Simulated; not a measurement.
MnSe: collinear spin orders tried at one geometry (relaxed with PBE), each a single point on a coarse k-mesh and not all checked for lower states; spin gives the starting moment in μB.

A:
```yaml
crystal:
  lattice:
    - [2.09885, 1.21177, 6.85482]
    - [-2.09885, 1.21177, 6.85482]
    - [0.00000, -2.42354, 6.85482]
  atoms:
    - { symbol: Mn, position: [0.00000, 0.00000, 0.00000], spin: 4.6 }
    - { symbol: Se, position: [0.37500, 0.37500, 0.37500], spin: 0.3 }
    - { symbol: Mn, position: [0.50000, 0.50000, 0.50000], spin: -4.6 }
    - { symbol: Se, position: [0.87500, 0.87500, 0.87500], spin: -0.3 }
```

B:
```yaml
crystal:
  lattice:
    - [0.00000, 2.96822, 2.96822]
    - [2.96822, 0.00000, 2.96822]
    - [2.96822, 2.96822, 0.00000]
  atoms:
    - { symbol: Mn, position: [0.00000, 0.00000, 0.00000], spin: 4.6 }
    - { symbol: Se, position: [0.25000, 0.25000, 0.25000], spin: 0.3 }
```

C:
```yaml
crystal:
  lattice:
    - [4.19770, 0.00000, 0.00000]
    - [0.00000, 4.19770, 0.00000]
    - [0.00000, 0.00000, 5.93644]
  atoms:
    - { symbol: Mn, position: [0.00000, 0.00000, 0.00000], spin: 4.6 }
    - { symbol: Se, position: [0.00000, 0.50000, 0.25000], spin: 0.3 }
    - { symbol: Mn, position: [0.50000, 0.50000, 0.50000], spin: -4.6 }
    - { symbol: Se, position: [0.50000, 0.00000, 0.75000], spin: -0.3 }
```

Question: Rank these by energy (lowest first), as PBE in a plane-wave PAW code gives it.

Answer: C (0 meV/atom), A (22 meV/atom), B (101 meV/atom)

Largest site moments (Löwdin): A 4.50, B 4.64, C 4.46 μB.

All three cells are the zincblende structure, space group F-43m (No. 216) when the spins are ignored. The workflow started from an entry of the Crystallography Open Database (COD), which also files the formula under space groups No. 186 and 225. Whether zincblende is the stable phase at ambient conditions was not checked. The cell was relaxed with PBE under the symmetry of its start, as lowered by the spin order; whether a distortion lowers the energy is not shown. The runs shown start from the moments given; the last run of the workflow is antiferromagnetic, chosen from 3 collinear starts compared on coarse meshes (ties went to the first, and starts can fall back to one state), not a proven ground state. No Hubbard U is applied.

Potentials: the later of the program's two PAW sets.
